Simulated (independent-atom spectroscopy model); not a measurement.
## X-ray reflectivity of Bi₂Se₃ / Be / NiO / InP

Calculated: specular X-ray reflectivity by Parratt recursion with Névot-Croce roughness and Henke factors; no beam divergence or background; θ is the grazing angle of incidence, not 2θ. Photon energy 8047.8 eV; layers from the top.

```
 layer  density (g/cm³)  thickness (nm)  roughness of its top (nm)
Bi₂Se₃             6.19            30.8                       0.57
    Be             1.63            3.94                       0.93
   NiO              6.1            47.4                       0.99
   InP             4.81       substrate                       0.37
```

(θ (°), log₁₀ R): (0.060, -0.01), (0.070, -0.02), (0.080, -0.02), (0.090, -0.02), (0.100, -0.02), (0.110, -0.03), (0.120, -0.03), (0.130, -0.03), (0.140, -0.04), (0.150, -0.04), (0.160, -0.04), (0.170, -0.05), (0.180, -0.05), (0.190, -0.06), (0.200, -0.06), (0.210, -0.07), (0.220, -0.07), (0.230, -0.08), (0.240, -0.08), (0.250, -0.09), (0.260, -0.10), (0.270, -0.12), (0.280, -0.13), (0.290, -0.16), (0.300, -0.20), (0.310, -0.28), (0.320, -0.27), (0.330, -0.33), (0.340, -0.59), (0.350, -1.02), (0.360, -1.46), (0.370, -0.89), (0.380, -0.78), (0.390, -0.82), (0.400, -0.81), (0.410, -0.98), (0.420, -1.47), (0.430, -2.25), (0.440, -2.27), (0.450, -1.90), (0.460, -1.41), (0.470, -1.17), (0.480, -1.16), (0.490, -1.28), (0.500, -1.44), (0.510, -1.57), (0.520, -1.80), (0.530, -2.42), (0.540, -3.54), (0.550, -2.23)

The reflectivity stays below one half from 0.33° on. Away from its ends the grid shows 3 minima deeper than 0.02 in log₁₀ R, and log₁₀ R is -2.2 at 0.55°.
